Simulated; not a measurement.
Bi2NiSe4:
```
CELL_PARAMETERS angstrom
      4.02481     0.00000     0.00000
     -2.01241     3.48559     0.00000
      0.00000     0.00000    46.00000
ATOMIC_POSITIONS crystal
  Se 0.00000 0.00000 0.60696
  Bi 0.66667 0.33333 0.42846
  Se 0.66667 0.33333 0.52659
  Bi 0.33333 0.66667 0.57154
  Se 0.33333 0.66667 0.47341
  Ni 0.00000 0.00000 0.50000
  Se 0.00000 0.00000 0.39304
```
The run is spin-polarised; directions of the spins, atom by atom: 0 0 0 0 0 ↑ 0.
Free-standing layer in the xy plane with vacuum along z and no interaction between images.

Relaxed with PBE. Special points in fractions of this cell's reciprocal vectors: Γ (0.000, 0.000, 0.000); M (0.500, 0.000, 0.000); K (0.333, 0.333, 0.000).

Question: List the band energies nearest the valence-band maximum at these points for DFT-PBE with PAW potentials.

Answer: In eV from the valence-band maximum; about four levels below and three above (degenerate sets whole), none deeper than 8.9 eV; points with the same levels are listed once.

| k | below | above |
|---|---|---|
| Γ ↑ | -1.14 -1.14 -0.70 -0.22 -0.22 | 0.75 1.73 1.98 1.98 |
| M ↑ | -1.82 -1.40 -0.69 -0.27 | 1.43 1.47 2.46 |
| K ↑ | -1.63 -1.63 -0.38 -0.38 | 1.87 2.23 2.23 |
| Γ ↓ | -0.96 -0.96 -0.84 -0.59 | 0.75 0.75 0.83 |
| M ↓ | -1.28 -1.17 -1.15 -1.06 | 0.30 0.67 1.55 1.55 |
| K ↓ | -1.67 -1.67 -1.20 -1.00 -1.00 | 0.50 0.50 1.99 |

Space group P-3m1 (MnBi2Te4-type). The layer was typed in or built on a layer type; whether it exists free-standing was not checked. The cell was relaxed with PBE under the symmetry of its start; its stability against distortions is not shown here. The final state is ferromagnetic, the only order run, not a proven ground state. The cell computed holds one magnetic atom, so no antiferromagnetic order was within reach. No Hubbard U is applied. Spin–orbit coupling is left out wherever it is not named.

Potentials: the later of the program's two PAW sets.
